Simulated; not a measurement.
Starting cell, SnS2 (CdI2 type):

```xyz
3
Lattice="3.6609 0.0000 0.0000 -1.8304 3.1704 0.0000 0.0000 0.0000 5.9642" Properties=species:S:1:pos:R:3 pbc="T T T"
Sn     0.0000     0.0000     0.0000
S      0.0000     2.1136     1.4645
S      1.8304     1.0568     4.4997
```

Scan: atom 1 (Sn, nearest neighbour S at 2.571 Å; its periodic images, 3.7 Å or more away, move with it) is displaced along Cartesian [111], direction (0.577, 0.577, 0.577) in Cartesian axes, by s. The other atoms stay.

The numbers are results of r2SCAN+rVV10 (plane waves to 500 eV, PAW, scalar-relativistic), not measurements. k mesh 8×8×5 (Γ-centred), Fermi-Dirac smearing 0.05 eV. Energies are smeared free energies. F∥ is the force on the atom along that direction. SnS2 was relaxed with its symmetry unable to fall. ΔE is measured from the undisplaced structure.

Q: What ΔE (meV/cell) and F∥ (eV/Å) does the calculation give at s (Å) = -0.208, -0.156, 0.104, 0.208, 0.260?

A: 
| s (Å) | ΔE (meV/cell) | F∥ (eV/Å) |
|---|---|---|
| -0.208 | 229 | 2.222 |
| -0.156 | 128 | 1.652 |
| 0.104 | 57 | -1.095 |
| 0.208 | 229 | -2.222 |
| 0.260 | 360 | -2.806 |

(For displaced atoms, the force is minus the slope of the energy, and its curvature is a force constant, which sets phonon frequencies.)
